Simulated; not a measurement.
## Is this B2PbSe4 stable against decomposition?

Level of theory: DFT PBE, scalar-relativistic, plane waves, PAW. All cells share a 420 eV cutoff and Γ-centred k meshes spaced at most about 0.3 Å⁻¹ (about 0.25 or finer for metals, 2π included). No spin polarisation.

The zero of energy is the elements' standard structures at the same level; no fitted shifts are applied.

These are static total energies at zero pressure. No dispersion correction is applied, so the spacing and binding between layers, chains or molecules are poorly described (B2PbSe4 R-3m, BSe2 P2_1/c). These runs have no spin–orbit coupling, which can matter for Pb. The reference form of Se is held partly by dispersion forces, which this level lacks.

The competitors are the elements and 4 reference phases of this chemical system (from databases or known types: B6Pb, BSe, BSe2, PbSe), relaxed at the same level; other known phases may be missing.

The candidate was reached from: SrCu4As2 type (R-3m).

```cif
data_structure
_symmetry_space_group_name_H-M 'R-3m:H'
_symmetry_Int_Tables_number 166
_cell_length_a 3.2544
_cell_length_b 3.2544
_cell_length_c 58.5048
_cell_angle_alpha 90.000
_cell_angle_beta 90.000
_cell_angle_gamma 120.000
_cell_volume 536.60
loop_
_atom_site_label
_atom_site_type_symbol
_atom_site_symmetry_multiplicity
_atom_site_Wyckoff_symbol
_atom_site_fract_x
_atom_site_fract_y
_atom_site_fract_z
_atom_site_occupancy
B1 B 6 c 0.00000 0.00000 0.76507 1
Pb1 Pb 3 a 0.00000 0.00000 0.00000 1
Se1 Se 6 c 0.66667 0.33333 0.91797 1
Se2 Se 6 c 0.00000 0.00000 0.79879 1
```

Q: Into what would it decompose?

A: Its formation energy is 0.060 eV/atom. The lowest competing mixture at this composition is this:

```
phase      space group             source  share of atoms  ΔE_f (eV/atom)
    B                -            element          0.0714           0.000
 BSe2  P2_1/c (No. 14)  Materials Project          0.6429          -0.144
 PbSe  Fm-3m (No. 225)  Materials Project          0.2857          -0.565
```

The mixture lies at -0.254 eV/atom, and the candidate lies 0.31 eV/atom above it. The candidate matches no cell in the subsets of the Crystallography Open Database and the Materials Project at hand. A phase this far over the hull is unlikely to be made.
